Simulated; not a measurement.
**Bi₂Te₃ under strain — ²⁰⁹Bi nuclear quadrupole resonance**

Cell: a structure deposited in the COD, relaxed with PBE at fixed cell and then changed (z stretched by 1 %, ions relaxed).

```
Bi Te
1.0
     2.19300    1.26613   10.26732
    -2.19300    1.26613   10.26732
     0.00000   -2.53226   10.26732
Bi Te
2 3
Direct
  0.39963 0.39963 0.39963
  0.60037 0.60037 0.60037
  0.00000 0.00000 0.00000
  0.21058 0.21058 0.21058
  0.78942 0.78942 0.78942
```

Atom numbers follow the list; atoms alike are taken as one site, whose name carries the number of the first.

Level of theory: DFT, PBE, plane waves and PAW, scalar-relativistic, 420 eV cutoff, Γ-centred 12×12×12 k-points, Fermi–Dirac smearing 0.02 eV.

²⁰⁹Bi: I = 9/2, Q = -516.0 mb (year-2017 value). Static lattice, zero field.

Question: Predict the zero-field ²⁰⁹Bi lines of each site.

Answer: For I = 9/2 and η = 0 the lines are |C_Q|/24 times 1, 2, 3 and 4; η shifts the lowest up most.

```
site  atoms  V_zz (10²¹ V/m²)  C_Q (MHz)     η  line frequencies (MHz)
  Bi   1, 2              2.94      -36.7  0.00  1.53, 3.06, 4.59, 6.12
```

An axis of threefold or higher order runs through Bi, so V_zz lies along it and η is zero.

Spin–orbit coupling is left out, which by the program's warning shifts gradients at and beside heavy atoms such as Bi by some per cent, and by up to a factor of two. Newer work puts Q(²⁰⁹Bi) near −420 mb, which would lower these couplings by about a fifth. With a gap of 0.3 eV on this mesh, the gradients can still move by some per cent as the k-mesh gets denser.

The relaxation (3 steps) took 3.4 min of wall time (3.4 min of CPU time) and 1.5 GiB at its peak, on 1 thread of Intel Xeon Platinum 8259CL CPU @ 2.50GHz (Skylake/Cascade Lake) (x86_64; 16 cores open to the job, memory cap 3.0 GiB, no GPU), a shared host with a load of 0.5 a core.
